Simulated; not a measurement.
AgI:
Space group Fm-3m (No. 225); a = 5.9852 Å, b = 5.9852 Å, c = 5.9852 Å, α = 90.00°, β = 90.00°, γ = 90.00°

```
atom  site  symmetry       x       y       z
----  ----  --------  ------  ------  ------
Ag      4a      m-3m  0.0000  0.0000  0.0000
I       4b      m-3m  0.5000  0.5000  0.5000
```
(The calculation used a cell of 2 atoms; values per cell refer to that cell.)

Relaxed with PBEsol.

Q: Which orbitals make up the states near the band edges in PBEsol in a plane-wave PAW code?

A: Top 1 eV of the valence band: I 5p 68 %, Ag 4d 29 %. Bottom 1 eV of the conduction band: Ag 5s 79 %, I 5p 10 %, outside the projected shells 7 %. Projections are on Löwdin-orthogonalised atomic valence shells; empty p or d shells of many metals are not among them.

Q: Tabulate the density of states.

A: States/eV per cell of 2 atoms, in 0.25 eV bins, energy from the valence-band maximum.

| E (eV) | total | Ag 4d | I 5p | Ag 5s |
|---|---|---|---|---|
| -7.85 | 0.00 | 0.00 | 0.00 | 0.00 |
| -7.60 | 0.00 | 0.00 | 0.00 | 0.00 |
| -7.35 | 0.00 | 0.00 | 0.00 | 0.00 |
| -7.10 | 0.00 | 0.00 | 0.00 | 0.00 |
| -6.85 | 0.00 | 0.00 | 0.00 | 0.00 |
| -6.60 | 0.00 | 0.00 | 0.00 | 0.00 |
| -6.35 | 0.00 | 0.00 | 0.00 | 0.00 |
| -6.10 | 0.00 | 0.00 | 0.00 | 0.00 |
| -5.85 | 0.00 | 0.00 | 0.00 | 0.00 |
| -5.60 | 0.17 | 0.03 | 0.10 | 0.04 |
| -5.35 | 0.82 | 0.16 | 0.49 | 0.17 |
| -5.10 | 2.11 | 0.52 | 1.21 | 0.35 |
| -4.85 | 2.62 | 0.77 | 1.50 | 0.31 |
| -4.60 | 2.13 | 0.80 | 1.19 | 0.11 |
| -4.35 | 7.45 | 4.52 | 2.83 | 0.04 |
| -4.10 | 4.51 | 2.92 | 1.52 | 0.03 |
| -3.85 | 3.10 | 2.40 | 0.66 | 0.01 |
| -3.60 | 1.33 | 1.18 | 0.13 | 0.00 |
| -3.35 | 11.21 | 10.92 | 0.21 | 0.01 |
| -3.10 | 4.72 | 4.59 | 0.09 | 0.00 |
| -2.85 | 5.80 | 4.39 | 0.97 | 0.37 |
| -2.60 | 2.72 | 1.50 | 0.93 | 0.20 |
| -2.35 | 1.74 | 0.76 | 0.85 | 0.08 |
| -2.10 | 1.72 | 0.66 | 0.93 | 0.08 |
| -1.85 | 1.86 | 0.63 | 1.12 | 0.06 |
| -1.60 | 2.00 | 0.56 | 1.34 | 0.05 |
| -1.35 | 1.69 | 0.48 | 1.12 | 0.04 |
| -1.10 | 1.52 | 0.44 | 1.00 | 0.03 |
| -0.85 | 1.44 | 0.42 | 0.96 | 0.02 |
| -0.60 | 1.34 | 0.39 | 0.91 | 0.01 |
| -0.35 | 1.39 | 0.40 | 0.96 | 0.00 |
| -0.10 | 0.61 | 0.18 | 0.43 | 0.00 |
| 0.15 | 0.00 | 0.00 | 0.00 | 0.00 |
| 0.40 | 0.00 | 0.00 | 0.00 | 0.00 |
| 0.65 | 0.07 | 0.00 | 0.00 | 0.06 |
| 0.90 | 0.12 | 0.00 | 0.01 | 0.10 |
| 1.15 | 0.17 | 0.00 | 0.02 | 0.13 |
| 1.40 | 0.23 | 0.00 | 0.03 | 0.17 |
| 1.65 | 0.29 | 0.00 | 0.05 | 0.20 |
| 1.90 | 0.36 | 0.00 | 0.06 | 0.23 |
| 2.15 | 0.43 | 0.01 | 0.08 | 0.27 |
| 2.40 | 0.53 | 0.01 | 0.11 | 0.31 |
| 2.65 | 0.66 | 0.01 | 0.14 | 0.37 |
| 2.90 | 0.89 | 0.02 | 0.20 | 0.48 |
| 3.15 | 1.29 | 0.02 | 0.28 | 0.63 |
| 3.40 | 1.40 | 0.02 | 0.23 | 0.52 |
| 3.65 | 1.07 | 0.01 | 0.16 | 0.35 |
| 3.90 | 0.46 | 0.00 | 0.07 | 0.15 |
| 4.15 | 0.15 | 0.00 | 0.02 | 0.03 |
| 4.40 | 0.53 | 0.00 | 0.05 | 0.09 |
| 4.65 | 0.99 | 0.00 | 0.08 | 0.15 |
| 4.90 | 1.02 | 0.00 | 0.06 | 0.11 |
| 5.15 | 1.05 | 0.00 | 0.04 | 0.07 |

This is a known high-pressure phase of the composition, computed here at zero pressure and temperature. The PBEsol relaxation kept the symmetry of its start; its stability against distortions is not shown here. No spin polarisation was allowed. Spin–orbit coupling is left out wherever it is not named.

Potentials: the later of the program's two PAW sets.
